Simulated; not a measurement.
GePd2 (P-62m), relaxed with PBEsol (plane waves, PAW): a = b = 6.704 Å, c = 3.400 Å, α = β = 90.00°, γ = 120.00°.

| Quantity | Result |
|---|---|
| ΔH_f (eV/atom) | -0.58 |
| B₀ by P(V) fit (GPa) | 171 |

Task: The same phase is relaxed and computed with r²SCAN in the same code. What are the cell and these values now?

Result: a = b = 6.7039 Å, c = 3.4751 Å, α = β = 90.00°, γ = 120.00°.

- ΔH_f (eV/atom) = -0.53
- B₀ by P(V) fit (GPa) = 163

Standing as an ambient phase not checked: GePd2, P-62m (Ge on 2c, Ge on 1b, Pd on 3g, Pd on 3f). All cells were relaxed under the symmetry of their starts (and spin orders); stability against distortions was not tested throughout. Rows with no word on spin ran without spin polarisation. Scalar-relativistic: spin–orbit coupling is off unless named, which matters more the heavier the elements.

Potentials: the later of the program's two PAW sets.

The program is a plane-wave DFT code.

Formation energies count from the lowest solids of the elements computed at the same level, not from gases.
